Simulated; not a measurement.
**SnSe5 and its competing phases**

Theory: DFT PBE, scalar-relativistic, plane waves, PAW. All cells share a 420 eV cutoff and Γ-centred k meshes spaced at most about 0.3 Å⁻¹ (about 0.25 or finer for metals, 2π included). No spin polarisation.

Formation energies are uncorrected and refer to the elements' standard structures at the same level. The references include grey tin.

All energies are static (0 K, no zero-point motion). No dispersion correction is applied, so the spacing and binding between layers, chains or molecules are poorly described (SnSe2 P-3m1). The reference form of Se is held partly by dispersion forces, which this level lacks.

The competitors are the elements and 3 reference phases of this chemical system (from databases or known types: Sn3Se, SnSe, SnSe2), relaxed at the same level; other known phases may be missing.

The candidate was reached from: Be5Au type (F-43m).

```
Sn Se
1.0
     0.00000    4.09580    4.09580
     4.09580    0.00000    4.09580
     4.09580    4.09580    0.00000
Sn Se
1 5
Direct
  0.00000 0.00000 0.00000
  0.37742 0.86775 0.37742
  0.37742 0.37742 0.86775
  0.37742 0.37742 0.37742
  0.86775 0.37742 0.37742
  0.75000 0.75000 0.75000
```

The lowest competing mixture at this composition:

```csv
phase,space group,source,share of atoms,ΔE_f (eV/atom)
Se,-,element,0.5000,0.000
SnSe2,P-3m1 (No. 164),COD,0.5000,-0.342
```

Question: What are the hull's energy here, the candidate's formation energy and its margin?

Answer: The hull lies at -0.171 eV/atom, the weighted sum of the last column. The candidate has 0.510 eV/atom, which is 0.68 eV/atom above it. The candidate matches no cell in the subsets of the Crystallography Open Database and the Materials Project at hand. The margin is far too high for a likely synthesis.
